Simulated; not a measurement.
CuF: input and output

input.yaml

```yaml
crystal:
  lattice:
    - [2.925008, 0.0, 0.0]
    - [0.0, 2.925008, 0.0]
    - [0.0, 0.0, 2.925008]
  atoms:
    - { symbol: F, position: [0.5, 0.5, 0.5] }
    - { symbol: Cu, position: [0.0, 0.0, 0.0] }
  symmetry: { tolerance: 0.0003 }
kpoints:
  mp_grid: { grid: [11, 11, 11], shift: [0, 0, 0] }
  band_path:
    path:
      - [0.0, 0.0, 0.0]
      - [0.0, 0.5, 0.0]
      - [0.5, 0.5, 0.0]
      - [0.0, 0.0, 0.0]
      - [0.5, 0.5, 0.5]
      - [0.0, 0.5, 0.0]
      - [0.5, 0.5, 0.5]
      - [0.5, 0.5, 0.0]
    npoints: 8
magnetization:
  spin_polarized: false
scf:
  occupations: { method: methfessel_paxton, width: 0.198 }
  lower_state_search: "off"
  max_iter: 200
hamiltonian:
  pseudopotentials: { kind: paw }
  xc: pbe
basis:
  ecutwfc: 420
  fft_grid_basis: typed
output:
  forces: true
  stress: true
  eigenvalues: true
  bader: true
  populations: true
  elf: true
  write_potential: true
  volumetric_format: npy
  dos:
    e_range: [-12, 8]
    de: 0.05
    projected: { site_lists: { Cu: [Cu], F: [F] } }
checkpoint:
  read: saved_state
```

The run starts from an earlier solution of this cell. 

Output (shortened):

```
Pseudopotentials: kind: paw
Pseudopotential: F, paw, valence charge 7, recommended cutoff 420 eV (normal), F.paw
Pseudopotential: Cu, paw, valence charge 19, recommended cutoff 420 eV (normal), Cu.paw
Functional definition: PBE
  exchange = pbe_x(kappa = kappa, mu = beta*pi^2/3)
  correlation = pbe_c(beta = beta)
Crystal: 2 atoms, lattice volume = 25.025 Å³
Basis set: ecut = 420 eV, 461 PW (Γ), exchange–correlation on 40×40×40 points (8 copies of the dense FFT grid, shifted against one another)
Bands: 17, of which v1, the nominal top of the filled ones, is band 13 counted from 1 (12 counted from 0)
Symmetry: 48 space group operations
Space group: Pm-3m (ITA 221), of the structure as read, at distance tolerance 8.8e-4 Å
k-points: 56 of 1331
Initial density: read from a saved state, or passed on in memory by an earlier SCF of this step, an earlier step, the calling program or the single point that the run made first
Functional: x = pbe(κ = 0.804, μ = 0.2195), c = pbe(β = 0.0667)
Free energy (F): -7432.0366 eV
Harris-Foulkes:  -7432.0366 eV  (|F-HF|=3.90e-9)
Internal energy: -7432.0630 eV  (E = F + TS)
E sigma→0 (E₀):  -7432.0432 eV
Entropy (-TS):   0.0264 eV (13.186 meV/atom)
Fermi energy:    8.1438 eV
--- Stress (GPa, compression-positive) ---
       -9.5334       0.0000       0.0000
        0.0000      -9.5334       0.0000
        0.0000       0.0000      -9.5334
  P = ⅓ Tr σ = -9.5334 GPa (-95.334 kbar)
--- Bader charges: 2 sites ---
  site symbol  charge [e]  shift [e]
     0      F     -0.7412     0.0004
     1     Cu      0.7412     0.0004
```

Absolute energies hang on the potentials; compare differences alone.

Origin: a known structure type with other elements, at an estimated volume, so it need not be a known compound. Caveats: many states at the Fermi level without spin polarisation, so a magnetic state may lie lower; wide smearing.

Timing: the run behind this (2 atoms in its input) needed 11 s of wall time on one thread (processor not recorded). The program was a development build.
